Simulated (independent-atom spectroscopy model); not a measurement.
Simulated ion backscattering from a thin film (Rutherford cross sections with L'Ecuyer screening, mean atomic weights, no energy loss or resonances); ideal resolution, and atoms about as light as the ion give no peak. Conditions: 2 MeV ⁴He ions, scattering angle 150°.

Task: Which composition gives this spectrum?

```
energy (keV)  relative intensity
        1231                 5.6
        1252                19.0
        1813               100.0
```

In this model the signal per atom, relative to the largest, is 0.0557 for the peak at 1231, 0.0635 for the peak at 1252, 1.00 for the peak at 1813.

A. EuPS₃
B. Eu₂P₂S
C. Eu₂P₃S
D. Eu₂PS₂

Result: A. Assignments: 1231 P, 1252 S, 1813 Eu. Intensity over signal per atom gives P 5.6/0.0557 ≈ 100, S 19.0/0.0635 ≈ 300, Eu 100.0/1.00 ≈ 100, in the ratio 1 : 3 : 1.
